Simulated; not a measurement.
**Al₂Cu and its competing phases**

Method: DFT PBE, scalar-relativistic, plane waves, PAW. All cells share a 420 eV cutoff and Γ-centred k meshes spaced at most about 0.3 Å⁻¹ (about 0.25 or finer for metals, 2π included). No spin polarisation.

Formation energies are uncorrected and refer to the elements' standard structures at the same level.

All energies are static (0 K, no zero-point motion).

The competitors are the elements and 6 reference phases of this chemical system (from databases or known types: Al2Cu, Al3Cu, Al3Cu2, Al4Cu9, AlCu, AlCu3), relaxed at the same level; other known phases may be missing.

The candidate was reached from: random cell.

```yaml
crystal:
  lattice:
    - [0.00000, 2.97096, 2.97096]
    - [2.97096, 0.00000, 2.97096]
    - [2.97096, 2.97096, 0.00000]
  atoms:
    - { symbol: Al, position: [0.25000, 0.25000, 0.25000] }
    - { symbol: Al, position: [0.50000, 0.50000, 0.50000] }
    - { symbol: Cu, position: [0.75000, 0.75000, 0.75000] }
```

Question: Where does it stand against these competitors?

Answer: Not the lowest form: another structure of the same formula lies lower. Its formation energy is 0.157 eV/atom. The lowest competing phase at this composition is this:

```csv
phase,space group,source,share of atoms,ΔE_f (eV/atom)
Al2Cu,Fm-3m (No. 225),Materials Project,1.0000,-0.185
```

The candidate lies 0.34 eV/atom above this phase. The candidate matches no cell in the subsets of the Crystallography Open Database and the Materials Project at hand. A phase this far over the hull is unlikely to be made. The Crystallography Open Database lists this formula in another space group (No. 140).
